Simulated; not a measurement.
Ta2F2N:
```yaml
crystal:
  lattice:
    - [2.87016, 0.00000, 0.00000]
    - [-1.43508, 2.48563, 0.00000]
    - [0.00000, 0.00000, 38.00000]
  atoms:
    - { symbol: F, position: [0.33333, 0.66667, 0.42103] }
    - { symbol: Ta, position: [0.66667, 0.33333, 0.46134] }
    - { symbol: N, position: [0.00000, 0.00000, 0.50000] }
    - { symbol: Ta, position: [0.33333, 0.66667, 0.53866] }
    - { symbol: F, position: [0.66667, 0.33333, 0.57897] }
```
Free-standing layer in the xy plane with vacuum along z and no interaction between images.

Relaxed with PBE.

Problem. All from DFT-PBE with PAW potentials, unless another level is named. Give the dynamical stability at Γ.

Solution. no clearly imaginary mode.

Problem. Give the highest zone-centre frequency.

Solution. 17.72 THz.

Space group P-3m1 (M2XT2 MXene (fcc sites)-type). The layer was typed in or built on a layer type; whether it exists free-standing was not checked. The PBE relaxation kept the symmetry of its start. The workflow began spin-polarised and lost its moments. As this level gives no gap, phonon frequencies hold no LO–TO term and depend on the k-mesh and smearing (Fermi–Dirac, 0.1 eV here). Scalar-relativistic: spin–orbit coupling is off unless named, which matters more the heavier the elements.

Potentials: the later of the program's two PAW sets.
